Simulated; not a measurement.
## Data sheet: TiBr2 (DFT)

TiBr$_{2}$:
```
CELL_PARAMETERS angstrom
      7.31127     1.91534     0.00000
     -7.31127     1.91534     0.00000
     -2.97896     0.00000     5.92847
ATOMIC_POSITIONS crystal
  Ti 0.00000 0.00000 0.00000
  Br 0.38279 0.61721 0.04847
  Br 0.11721 0.88279 0.45153
  Ti 0.50000 0.50000 0.50000
  Br 0.88279 0.11721 0.54847
  Br 0.61721 0.38279 0.95153
```
The run is spin-polarised; directions of the spins, atom by atom: ↑ 0 0 ↓ 0 0.

Space group C2/m (No. 12), nearly CdI2 type; conventional cell a = 6.6348 Å, b = 3.8307 Å, c = 6.5330 Å, α = γ = 90.00°, β = 90.30°.

Method: r²SCAN in a plane-wave PAW code. Geometry: relaxed at this level of theory. Other levels are named where they apply.

Cell and energy:

| Property | Value |
|---|---|
| Volume per atom | 27.67 Å³ |
| Density | 4.15 g/cm³ |
| Formation energy from the elements (no fitted shifts) | -1.38 eV/atom |

Electronic structure:

| Property | Value |
|---|---|
| Band gap | 0.84 eV (indirect) |
| Valence-band maximum | off the standard path, at k = (0.271, 0.396, 0.172) in fractions of the reciprocal vectors |
| Conduction-band minimum | at Γ |
| Smallest direct gap on the standard path | 1.03 eV |

Magnetism:

| Property | Result |
|---|---|
| Magnetic order | antiferromagnetic |
| Net moment | 0.00 μB per atom |

The first step of the workflow began from a Materials Project structure, measured or hypothetical; the Crystallography Open Database files this formula in space group No. 164, but the cells were not matched. Its standing as an ambient phase is unchecked. The cell lies within 0.08 Å of space group P-3m1 (CdI2 type), so the lower symmetry may be a remainder of the relaxation or due to the spin order. The cell was relaxed with r²SCAN under the symmetry of its start, as lowered by the spin order; its stability against distortions is not shown here. Spin order of the final state: antiferromagnetic, chosen from 4 collinear starts compared on coarse meshes (ties went to the first, and starts can fall back to one state), not a proven ground state. Other orbital occupations within this spin state were not tried. No Hubbard U is applied. A crystal of weakly bound layers computed without a dispersion correction: the cell and the soft elastic constants depend strongly on that. Point labels and valley counts follow the cell and symmetry of the run, lower than the named group. The references are the lowest solids computed at this level, not always the standard phases. Scalar-relativistic: spin–orbit coupling is off unless named, which matters more the heavier the elements.

Potentials: the later of the program's two PAW sets.
